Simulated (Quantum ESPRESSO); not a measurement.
## Kohn-Sham bands of Zr$_{2}$Si (I4/mcm)

```xyz
6
Lattice="-3.3097 3.3097 2.6573 3.3097 -3.3097 2.6573 3.3097 3.3097 -2.6573" Properties=species:S:1:pos:R:3 pbc="T T T"
Zr     1.0458    -2.2639     0.0000
Zr    -1.0458     2.2639     0.0000
Zr     2.2639     1.0458     0.0000
Zr     1.0458     2.2639    -2.6573
Si     0.0000     0.0000     1.3287
Si     0.0000     0.0000    -1.3287
```

Structure: Materials Project mp-1278, symmetrised, not relaxed again. COD (Crystallography Open Database) has an entry of this formula and space group (matched by these alone). Method: LDA plane waves in Quantum ESPRESSO 7.5 (PseudoDojo norm-conserving files, 56 Ry, no spin polarisation, no spin-orbit coupling), Bloch states on a 4×4×4 mesh through Γ, Wannier90 4.0.1. Density: 8×8×8 mesh, cold smearing 0.01 Ry.

Task: List the Kohn-Sham levels between −8 and 3.0 eV relative to the Fermi level at the high-symmetry points, as a band run of pw.x on that density gives them (levels within 2 meV counted together).

Result: 
```tsv
point	k (reciprocal lattice)	levels (eV)
Γ	0.000 0.000 0.000	-5.98, -3.57, -2.73 (×2), -2.70, -1.21 (×2), -1.06 (×2), -0.94, -0.48, 1.53, 1.69, 1.74, 2.12 (×2), 2.65 (×2), 2.85
X	0.000 0.000 0.500	-5.47, -4.76, -4.24, -2.13, -2.02, -1.81, -1.74, -1.21, -1.01, -0.50, -0.15, 1.05, 1.15, 1.32, 1.91, 2.34, 2.85
M	-0.500 0.500 0.500	-5.01, -4.88, -4.01 (×2), -1.98 (×2), -1.45, -0.82, -0.41, 0.19, 0.24, 0.32 (×2), 1.12, 1.23, 1.55 (×2)
Z	0.411 0.411 -0.411	-6.37, -3.97 (×2), -3.42, -1.87 (×2), -1.58, -0.82, -0.29, -0.13, 0.43 (×2), 0.64, 1.06, 1.25 (×2), 1.96, 2.65
Z_0	-0.411 0.589 0.411	-6.37, -3.97 (×2), -3.42, -1.87 (×2), -1.58, -0.82, -0.29, -0.13, 0.43 (×2), 0.64, 1.06, 1.25 (×2), 1.96, 2.65
P	0.250 0.250 0.250	-3.49 (×2), -2.08 (×2), -1.17 (×2), -0.67 (×2), -0.56 (×2), 0.21 (×2), 1.96 (×2), 2.76 (×2)
N	0.000 0.500 0.000	-3.15 (×2), -2.57 (×2), -1.00 (×2), -0.67 (×2), -0.52 (×2), 0.33 (×2), 1.66 (×2), 2.75 (×2)
```
